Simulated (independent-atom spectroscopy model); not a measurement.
**Ion backscattering of Hf₃Cr₂Ga₆**

Material: Hf₃Cr₂Ga₆, density 9.785 g/cm³ (from a DFT-relaxed cell). Calculated for a thin film: kinematic factor at the mean atomic weight, Rutherford cross section in the laboratory frame with L'Ecuyer screening, area = atoms × cross section. Energy loss, isotope splitting and nuclear resonances are left out, resolution is ideal, and atoms about as light as the ion give no peak.

Conditions: 1 MeV ⁴He ions, scattering angle 170°.

```
energy (keV)  assignment  relative intensity  kinematic factor  cross section (b/sr)
         736          Cr                 7.5            0.7362                  2.97
         796          Ga                37.6            0.7960                  4.97
         915          Hf               100.0            0.9148                  26.4
```

**Question.** How do the shares of the listed intensity compare with the atomic fractions?

**Answer.** Hf: 68.9 % of the intensity, 27.3 % of the atoms; Ga: 25.9 % of the intensity, 54.5 % of the atoms; Cr: 5.2 % of the intensity, 18.2 % of the atoms. The Rutherford cross section grows roughly as Z².
